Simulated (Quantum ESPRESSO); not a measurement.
```
CELL_PARAMETERS angstrom
      3.54012    -2.09190     0.00000
      3.54012     2.09190     0.00000
      0.00000     0.00000     6.37573
ATOMIC_POSITIONS crystal
  F  0.91254 0.08746 0.09601
  F  0.08746 0.91254 0.90399
  F  0.58746 0.41254 0.59601
  F  0.41254 0.58746 0.40399
```
Geometry: a computed entry of the Materials Project; it was not checked against measured cells. It is F2 in Cmce; whether this form has been observed was not checked. Stability against distortions was not tested. Forces on the atoms reach 0.22 eV/Å at this level.

With PBE (a modified build of Quantum ESPRESSO; gradients by PAW reconstruction on its ground state; JTH PAW datasets, 22.5 Ha):

```json
[
 {"quantity": "Vzz F (a.u.)", "PBE": "6.474"}
]
```

Cores are frozen. Against all-electron runs on small test molecules, this scheme's |Vzz| missed by −6 to +4 % (−29 % in KF) on F. Static lattice: thermal averaging is not included.

### Question
What does the LDA, on its own JTH datasets and the same geometry, give?

### Answer
```
quantity        LDA  LDA − PBE
------------  -----  ---------
Vzz F (a.u.)  6.455     -0.019
```

As single numbers, gradients under 0.02 a.u. lie near what cutoff and mesh leave (some 0.003 a.u. in our sweeps).
